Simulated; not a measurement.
TbAs:
```xyz
2
Lattice="0.0000 2.8752 2.8752 2.8752 0.0000 2.8752 2.8752 2.8752 0.0000" Properties=species:S:1:pos:R:3 pbc="T T T"
Tb     2.8752     2.8752     2.8752
As     0.0000     0.0000     0.0000
```
Starting moments (μB, in the order of the atoms Tb As): 5.9 0.0.

Relaxed with PBEsol.

### Question
Tabulate the valence density and the electron localisation function along the shortest Tb–As contact (2.88 Å), PBEsol in a plane-wave PAW code.

### Answer


```csv
distance from Tb (Å),density (e/Å³),ELF
0.29,15.48,0.32
0.43,9.43,0.67
0.58,5.19,0.80
0.72,2.73,0.80
0.86,1.41,0.71
1.01,0.73,0.49
1.15,0.41,0.26
1.29,0.29,0.19
1.44,0.27,0.30
1.58,0.30,0.52
1.73,0.39,0.66
1.87,0.52,0.69
2.01,0.77,0.68
2.16,1.50,0.61
2.30,3.74,0.47
2.44,9.24,0.28
2.59,18.75,0.16
```

The density is the valence pseudo-density with augmentation charge, so density and ELF within about 1 Å of a nucleus are not all-electron values.

Space group Fm-3m (rock salt). The workflow started from an entry of the Crystallography Open Database (COD). Whether it is the stable phase at ambient conditions was not checked. The PBEsol relaxation kept the symmetry of its start; its stability against distortions is not shown here. Magnetic state: ferromagnetic, the only order run, not a proven ground state. The cell computed holds one magnetic atom, so no antiferromagnetic order was within reach. Caveat: open 4f shells can settle in a state that is not the lowest. No Hubbard U is applied. Scalar-relativistic: spin–orbit coupling is off unless named, which matters more the heavier the elements.

Potentials: the later of the program's two PAW sets.
